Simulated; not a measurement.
**Clamped-ion strain scan in LiNbO₃**

These are results of an electronic-structure code, DFT LDA, scalar-relativistic, plane waves, PAW, not measurements. Settings: plane waves to 420 eV, k-mesh 6×6×6 (Γ-centred), Gaussian smearing 0.05 eV. No spin polarisation. Energies are free energies at this smearing, counted from the undisturbed cell; pressure is positive in compression.

Zero of the scan (relaxed at this level; this form isn't the usual structure):

```xyz
10
Lattice="2.5728 1.4854 4.6198 -2.5728 1.4854 4.6198 0.0000 -2.9709 4.6198" Properties=species:S:1:pos:R:3 pbc="T T T"
Li    0.0000    0.0000    4.9438
Li    0.0000    0.0000    8.9155
Nb    0.0000    0.0000    1.9974
Nb    0.0000    0.0000   11.8620
O    -1.0193    1.5992    8.0229
O    -0.8753   -1.6824    8.0229
O     1.8946    0.0832    8.0229
O     1.0193   -1.5992    5.8365
O     0.8753    1.6824    5.8365
O    -1.8946   -0.0832    5.8365
```

The cell is strained by ε times the Voigt pattern (0, 0, 0, 0, 1, 0) (xx, yy, zz, yz, xz, xy; engineering shear) with fractional coordinates fixed.

```
      ε  ΔE (meV/atom) stress summed along the pattern (GPa, tension positive) pressure (GPa) gap on the mesh (eV)
-0.0400            5.9                                                    -4.51             0.3                  3.83
-0.0300            3.3                                                    -3.36             0.2                  3.86
-0.0200            1.5                                                    -2.23             0.1                  3.90
-0.0100            0.4                                                    -1.11             0.0                  3.94
 0.0000            0.0                                                     0.00             0.0                  3.97
 0.0100            0.4                                                     1.09             0.0                  3.94
 0.0200            1.4                                                     2.18             0.1                  3.91
 0.0300            3.2                                                     3.25             0.2                  3.88
 0.0350            4.4                                                     3.78             0.2                  3.85
 0.0400            5.7                                                     4.31             0.3                  3.83
```

Cost: 10 of the runs behind this (LDA single point; inputs of 10 atoms) took 3.6 to 12 s of wall time each (median 8 s), on 2 threads of Intel Xeon 6975P-C (Granite Rapids). Launch command: `dft run input.yaml --threads 2 --pin off --max-ram 5120MiB --backend cpu --events-out ev --progress --plain --runs-dir out`. The hosts were shared with other jobs. The program was a development build.
